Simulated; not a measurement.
BP (zinc blende, space group No. 216), PBEsol in a plane-wave PAW code: ε∞ = 9.30, cell volume 23.09 Å³. Infrared-active transverse modes:

```tsv
ω_TO (cm⁻¹)	oscillator strength S_xx (e²/amu)
811.1	0.03959
```

Question: Compute the static dielectric constant.

Answer: Each mode adds (4.921e7/V) S/ω²: 0.13. So ε0 = 9.43.

Question: What LO frequency does the Lyddane–Sachs–Teller relation give?

Answer: ω_LO = ω_TO √(ε0/ε∞) = 817 cm⁻¹.

Space group F-43m (zinc blende). Symmetry was held in the PBEsol relaxation; phonons on a q-mesh show no instability.

Potentials: the earlier of the program's two PAW sets. The files were generated under PBE; for other functionals the program regenerates the frozen cores, and for LDA and PBEsol the local potential too.
